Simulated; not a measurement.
SrGa2H2:
```cif
data_H2Ga2Sr
_chemical_formula_sum 'Ga2 H2 Sr1'
_space_group_name_H-M_alt 'P-3m1'
_space_group_IT_number 164
_space_group_name_Hall '-P 3 2"'
_cell_length_a 4.35207
_cell_length_b 4.35207
_cell_length_c 4.57664
_cell_angle_alpha 90.000
_cell_angle_beta 90.000
_cell_angle_gamma 120.000
loop_
_atom_site_label
_atom_site_type_symbol
_atom_site_symmetry_multiplicity
_atom_site_Wyckoff_symbol
_atom_site_fract_x
_atom_site_fract_y
_atom_site_fract_z
_atom_site_occupancy
Ga1 Ga 2 d 0.33333 0.66667 0.46562 1
H1 H 2 d 0.33333 0.66667 0.09559 1
Sr1 Sr 1 a 0.00000 0.00000 0.00000 1
```

Relaxed with PBEsol.

Q: Decompose the optical modes at the zone centre into irreducible representations, and say which are infrared and Raman allowed.

A: Point group -3m: Γ_opt = 2A1g + 2A2u + 2Eg + 2Eu. Infrared: A2u, Eu. Raman: A1g, Eg.

Q: Assign frequencies (DFPT, the unnamed program at the PBEsol level (PAW)).

A: A2u 114, Eu 117, A1g 165, Eg 229, Eu 656, Eg 821, A2u 1282, A1g 1386 cm⁻¹.

The workflow started from an entry of the Crystallography Open Database (COD). Its standing as an ambient phase is unchecked. The PBEsol relaxation kept the symmetry of its start; of distortions, only those at the zone centre were tested. As this level gives no gap, phonon frequencies hold no LO–TO term and depend on the k-mesh and smearing (Fermi–Dirac, 0.1 eV here).

Potentials: the later of the program's two PAW sets.
